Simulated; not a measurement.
SnSe (rock salt, Fm-3m), a = b = c = 6.0567 Å, α = β = γ = 90.00°; the cell used has 2 atoms.

PBE (plane waves, PAW) gives no gap without spin–orbit coupling.

Question: What happens when spin–orbit coupling is switched on?

Answer: A gap opens where the bands crossed, of at most about 0.27 eV. This is the smaller of the gaps on a 9 × 9 × 9 k-mesh and on a coarsely sampled standard path; the band edges can lie between those points, so the true gap can be clearly smaller.

The first step of the workflow began from a Materials Project structure, measured or hypothetical; the Crystallography Open Database files this formula in space group No. 225, but the cells were not matched. It is not the phase usual at ambient conditions (space group No. 62). The PBE relaxation kept the symmetry of its start; phonons on a q-mesh show weakly imaginary modes.

Potentials: the later of the program's two PAW sets.
